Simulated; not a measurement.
Calculated with an electronic-structure code: Mg3Cd, vacancy hop by nudged elastic band

Input:

```yaml
crystal:
  lattice:
    - [6.32114335, 0.0, 0.0]
    - [-3.16057167, 5.47427235, 0.0]
    - [0.0, 0.0, 10.16109024]
  atoms:
    - { symbol: Cd, position: [0.33021496, 0.66716891, 0.12599168] }
    - { symbol: Cd, position: [0.65879891, 0.33368722, 0.37966324] }
    - { symbol: Mg, position: [0.8319896, 0.66446961, 0.12394888] }
    - { symbol: Mg, position: [0.16379767, 0.82736044, 0.37469925] }
    - { symbol: Mg, position: [0.33466524, 0.16679963, 0.12502166] }
    - { symbol: Mg, position: [0.1643562, 0.33460779, 0.37351616] }
    - { symbol: Mg, position: [0.83170651, 0.16530398, 0.12672567] }
    - { symbol: Mg, position: [0.66483578, 0.82861296, 0.37688592] }
    - { symbol: Cd, position: [0.34184718, 0.66749912, 0.62359099] }
    - { symbol: Cd, position: [0.66667558, 0.33418022, 0.8753291] }
    - { symbol: Mg, position: [0.82830012, 0.66137687, 0.62422919] }
    - { symbol: Mg, position: [0.17151594, 0.8351827, 0.87540729] }
    - { symbol: Mg, position: [0.33246376, 0.16814013, 0.62775883] }
    - { symbol: Mg, position: [0.83388173, 0.16571886, 0.62610829] }
    - { symbol: Mg, position: [0.6708116, 0.8312174, 0.87653511] }
kpoints:
  mp_grid: { grid: [3, 3, 2] }
magnetization:
  spin_polarized: false
scf:
  occupations: { method: gaussian, width: 0.1 }
hamiltonian:
  pseudopotentials: { kind: paw }
  xc: pbesol
basis:
  ecutwfc: 420
neb:
  images: 3
  relax_end_points: true
  climbing: true
  f_tol: 0.05
  max_iterations: 40
  order_check: false
  final_atoms:
    - { symbol: Cd, position: [0.33021496, 0.66716891, 0.12599168] }
    - { symbol: Cd, position: [0.65879891, 0.33368722, 0.37966324] }
    - { symbol: Mg, position: [0.8319896, 0.66446961, 0.12394888] }
    - { symbol: Mg, position: [0.16379767, 0.82736044, 0.37469925] }
    - { symbol: Mg, position: [0.33466524, 0.16679963, 0.12502166] }
    - { symbol: Mg, position: [0.1643562, 0.33460779, 0.37351616] }
    - { symbol: Mg, position: [0.83170651, 0.16530398, 0.12672567] }
    - { symbol: Mg, position: [0.66483578, 0.82861296, 0.37688592] }
    - { symbol: Cd, position: [0.34184718, 0.66749912, 0.62359099] }
    - { symbol: Cd, position: [0.66667558, 0.33418022, 0.8753291] }
    - { symbol: Mg, position: [0.82830012, 0.66137687, 0.62422919] }
    - { symbol: Mg, position: [0.15812533, 0.3326899, 0.87455533] }
    - { symbol: Mg, position: [0.33246376, 0.16814013, 0.62775883] }
    - { symbol: Mg, position: [0.83388173, 0.16571886, 0.62610829] }
    - { symbol: Mg, position: [0.6708116, 0.8312174, 0.87653511] }
```

Run with:

```bash
dft run input.yaml --threads 4 --pin off --max-ram 8192MiB --backend cpu --events-out ev --progress --plain --runs-dir out
```

Origin of the cell: a database entry, scaled a little.

The cell is 1×1×2 cells of Mg3Cd with one Mg taken out; atom 12 (Mg) hops into the empty site, 3.13 Å away before the end points are relaxed. All atoms were shaken by about 0.02 Å first.

Output (shortened):

```
Warning: neb: disabling space-group detection — the band's intermediate images generally break the endpoint symmetry, so no spatial operation reduces the k-mesh or symmetrises the density, ex […]
Pseudopotentials: kind: paw
Pseudopotential: Cd, paw, valence charge 20, recommended cutoff 420 eV (normal), Cd.paw
Pseudopotential: Mg, paw, valence charge 10, recommended cutoff 420 eV (normal), Mg.paw
Functional definition: PBEsol
  exchange = pbesol_x
  correlation = pbesol_c
parallel-image band execution: 3 concurrent image workers
NEB image 0
Crystal: 15 atoms, lattice volume = 351.611 Å³
Basis set: ecut = 420 eV, 6861 PW (Γ), exchange–correlation on 90×90×144 points (8 copies of the dense FFT grid, shifted against one another)
Bands: 114, of which v1, the nominal top of the filled ones, is band 95 counted from 1 (94 counted from 0)
Symmetry: 1 space group operations
k-points: 10 of 18 (time reversal used)
[… 6 lines left out …]
Initial density: superposition of atomic densities (neutral atoms: chi_scale 0, normalization atom), corrected by the library's trained network
Functional: x = pbesol(κ = 0.804, μ = 0.123457), c = pbesol(β = 0.046)
SCF iter   1: F=—  HF=-53768.711050 eV  Δρ=4.04e-3  dr2=2.02e-1  defer=16
SCF iter   2: F=—  HF=-53768.689081 eV  Δρ=3.99e-3  dr2=4.84e-2  defer=85
SCF iter   3: F=—  HF=-53768.674934 eV  Δρ=1.61e-3  dr2=7.54e-3  defer=85
[… 2 lines left out …]
SCF iter   6: F=—  HF=-53768.672539 eV  Δρ=2.09e-5  dr2=2.16e-6  defer=77
SCF iter   7: F=—  HF=-53768.672538 eV  Δρ=7.52e-6  dr2=2.03e-7  defer=77
SCF iter   8: F=-53768.672538 eV  HF=-53768.672538 eV  Δρ=3.08e-6  dr2=3.04e-8
NEB iter   1: max|band force component| = 8.930e-1 eV/Å  barrier→ = 0.4392 eV  barrier← = 0.4392 eV  Δτ_max = 0.1510 Å  (45 SCF iters)
NEB iter   2: max|band force component| = 2.608e-1 eV/Å  barrier→ = 0.2352 eV  barrier← = 0.2352 eV  CI = image 2  Δτ_max = 0.0770 Å  (24 SCF iters)
NEB iter   3: max|band force component| = 1.049e-1 eV/Å  barrier→ = 0.2118 eV  barrier← = 0.2118 eV  CI = image 2  Δτ_max = 0.0729 Å  (21 SCF iters)
NEB iter   4: max|band force component| = 2.690e-2 eV/Å  barrier→ = 0.2048 eV  barrier← = 0.2048 eV  CI = image 2  Δτ_max = 0.0387 Å  (18 SCF iters)
NEB iter   5: max|band force component| = 2.251e-2 eV/Å  barrier→ = 0.2034 eV  barrier← = 0.2034 eV  CI = image 2  Δτ_max = 0.0000 Å  (6 SCF iters)
--- NEB band (5 images, 5 band iterations, 114 SCF iterations, 44 more in tests of the images' electronic states and relaxations of end points) ---
  forward barrier  = 0.203409 eV
  backward barrier = 0.203410 eV
  lagrangian_above_aufbau_ev (what the smearing adds, to first order; not taken off the barriers): saddle image -0.021428 eV, end points -0.015577 and -0.015585 eV
  climbing image's point = of an order that was not read
  energies are F+E_penalty+E_count in eV, relative to image 0
  image     s (Å)  Δ vs image 0  max|band force component| (eV/Å)
      0    0.0000      0.000000                                 —
      1    0.7155      0.092054                          1.848e-2
  *   2    1.4340      0.203409                          1.751e-2
      3    2.1529      0.091972                          2.251e-2
      4    2.8687     -0.000002                                 —
```

The converged band:

```json
{"image": "0", "path over all atoms (Å)": "0.00", "ΔF (eV)": "0.000", "Mg x": "-1.53", "y": "4.35", "z (Å)": "8.90"}
{"image": "1", "path over all atoms (Å)": "0.72", "ΔF (eV)": "0.092", "Mg x": "-1.26", "y": "3.74", "z (Å)": "8.90"}
{"image": "2", "path over all atoms (Å)": "1.43", "ΔF (eV)": "0.203", "Mg x": "-0.93", "y": "3.11", "z (Å)": "8.90"}
{"image": "3", "path over all atoms (Å)": "2.15", "ΔF (eV)": "0.092", "Mg x": "-0.55", "y": "2.50", "z (Å)": "8.90"}
{"image": "4", "path over all atoms (Å)": "2.87", "ΔF (eV)": "0.000", "Mg x": "-0.16", "y": "1.97", "z (Å)": "8.90"}
```

Relaxed start, forces in eV/Å:

```xyz
15
Lattice="6.321 0.000 0.000 -3.161 5.474 0.000 0.000 0.000 10.161" Properties=species:S:1:pos:R:3:forces:R:3 pbc="T T T" image=0
Cd    0.000    3.653    1.326    0.000    0.000    0.001
Cd    3.161    1.821    3.818    0.000   -0.001    0.000
Mg    3.161    3.651    1.299    0.000    0.001    0.001
Mg   -1.566    4.621    3.818    0.000    0.001    0.000
Mg    1.555    0.972    1.175   -0.001    0.001   -0.001
Mg    0.000    1.880    3.818    0.000   -0.001    0.000
Mg    4.764    0.972    1.177    0.001    0.001   -0.002
Mg    1.566    4.621    3.817   -0.001    0.001    0.000
Cd    0.000    3.653    6.309    0.000   -0.001   -0.001
Cd    3.161    1.742    8.898    0.000    0.001    0.000
Mg    3.160    3.651    6.336    0.000    0.001   -0.001
Mg   -1.528    4.350    8.898   -0.001   -0.002    0.000
Mg    1.555    0.972    6.460   -0.001    0.000    0.001
Mg    4.764    0.972    6.458    0.001    0.001    0.001
Mg    1.530    4.353    8.898    0.000   -0.002    0.000
```

Highest image (2), forces in eV/Å:

```xyz
15
Lattice="6.321 0.000 0.000 -3.161 5.474 0.000 0.000 0.000 10.161" Properties=species:S:1:pos:R:3:forces:R:3 pbc="T T T" image=2
Cd    0.052    3.675    1.385   -0.002   -0.001   -0.001
Cd    3.157    1.818    3.817    0.001    0.000    0.000
Mg    3.187    3.610    1.256   -0.002    0.001   -0.001
Mg   -1.539    4.589    3.817   -0.001    0.000    0.000
Mg    1.515    0.870    1.116   -0.002   -0.001   -0.010
Mg    0.048    1.840    3.817    0.000   -0.001    0.000
Mg    4.724    0.948    1.256    0.000   -0.002   -0.001
Mg    1.615    4.578    3.817    0.002    0.001    0.000
Cd    0.052    3.675    6.250   -0.002   -0.001    0.001
Cd    2.980    1.716    8.898   -0.009   -0.005    0.000
Mg    3.187    3.610    6.379   -0.002    0.001    0.001
Mg   -0.925    3.111    8.898    0.018    0.010    0.000
Mg    1.515    0.870    6.518   -0.002   -0.001    0.010
Mg    4.724    0.948    6.379    0.000   -0.002    0.001
Mg    1.744    4.652    8.898    0.002    0.001    0.000
```

Relaxed end, forces in eV/Å:

```xyz
15
Lattice="6.321 0.000 0.000 -3.161 5.474 0.000 0.000 0.000 10.161" Properties=species:S:1:pos:R:3:forces:R:3 pbc="T T T" image=4
Cd    0.003    3.639    1.325   -0.001    0.000    0.001
Cd    3.157    1.818    3.817   -0.001    0.000    0.000
Mg    3.224    3.631    1.176    0.001    0.000   -0.001
Mg   -1.533    4.526    3.817    0.000    0.000    0.000
Mg    1.620    0.852    1.175    0.001   -0.001   -0.001
Mg    0.058    1.799    3.817    0.001   -0.002    0.000
Mg    4.743    0.902    1.298    0.000    0.000    0.001
Mg    1.624    4.511    3.817    0.002    0.000    0.000
Cd    0.003    3.638    6.308   -0.001    0.001   -0.001
Cd    3.090    1.856    8.897   -0.003    0.001    0.000
Mg    3.224    3.631    6.458    0.001    0.000    0.001
Mg   -0.158    1.967    8.897    0.000    0.000    0.000
Mg    1.619    0.852    6.459    0.001   -0.001    0.001
Mg    4.743    0.902    6.336    0.000    0.000   -0.001
Mg    1.373    4.614    8.897   -0.001    0.000    0.000
```

Barrier of this path: 0.20 eV forwards, 0.20 eV backwards, after 5 band iterations.

Caveats: the k mesh is coarse if the cell is a metal; a small cell with a neutral vacancy and no spin, whose shape can make like sites unlike; the cell is held at a rescaled volume, and strain moves barriers; the hop was drawn among near neighbours and need not be the easiest path; few images and a loose tolerance, and neither the top nor the ends were tested for their order.

The run took 3.4 min on 4 threads of Arm Neoverse V2, on a shared host, peak memory 2 GiB, from the program's own first density.
